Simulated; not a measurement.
Ca₃SiO in space group Imma (No. 74; Ca on 4e, Ca on 8g, Si on 4e, O on 4b) at seven volumes, plane-wave PAW PBEsol, shape and atoms relaxed at each. One row is withheld.

| V (Å³/atom) | P (GPa) |
|---|---|
| 18.412 | 7.44 |
| 19.019 | ? |
| 19.626 | 2.11 |
| 20.233 | 0.00 |
| 20.840 | -1.81 |
| 21.447 | -3.31 |
| 22.054 | -4.61 |

Q: Fit the shown pressures and predict the withheld one.

A: Third-order Birch–Murnaghan: P = (3/2)B₀(x^(7/2) − x^(5/2))[1 + (3/4)(B′ − 4)(x − 1)] with x = (V₀/V)^(2/3). Least squares on the six rows gives V₀ = 20.233 Å³/atom, B₀ = 64.43 GPa, B′ = 4.30. At V = 19.019, x = 1.0421 and P = 4.55 GPa. The run itself gave 4.56 GPa.

The workflow started from a Materials Project entry (that database holds measured and hypothetical structures alike); the Crystallography Open Database copy checked does not list it. COD files the formula under space group No. 62. Whether it is the stable phase at ambient conditions was not checked. The PBEsol relaxation kept the symmetry of its start; whether a distortion lowers the energy is not shown.

Potentials: the later of the program's two PAW sets.
